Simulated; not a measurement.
**KH (F-43m) at 3 levels of theory**

One geometry, relaxed with PBE; plane waves with PAW potentials, scalar-relativistic. No spin polarisation. Gaps are the least over mesh and band path; pressure is positive in compression, and isn't given for hybrids.

```xyz
2
Lattice="2.1966 1.2682 3.5854 -2.1966 1.2682 3.5854 0.0000 -2.5364 3.5854" Properties=species:S:1:pos:R:3 pbc="T T T"
K     0.0000    0.0000    2.6824
H     0.0000    0.0000   -0.0068
```

```tsv
level	cutoff (eV)	k mesh	gap (eV)	pressure (GPa)
PBE	420	6×6×6	3.64	0.0
```

What comes out on the same cell with HSE06, PBEsol?

```
 level  cutoff (eV)  k mesh  gap (eV)  pressure (GPa)
 HSE06          420   6×6×6      4.60               -
PBEsol          420   6×6×6      3.50            -0.4
```

The cell was found from a structure generator's guess, not taken from experiment.

Cost: 4 of the runs behind this (inputs of 2 atoms) took 6 s to 7.8 min of wall time each, on one thread of Arm Neoverse N1. The hosts were shared with other jobs. The program was a development build.
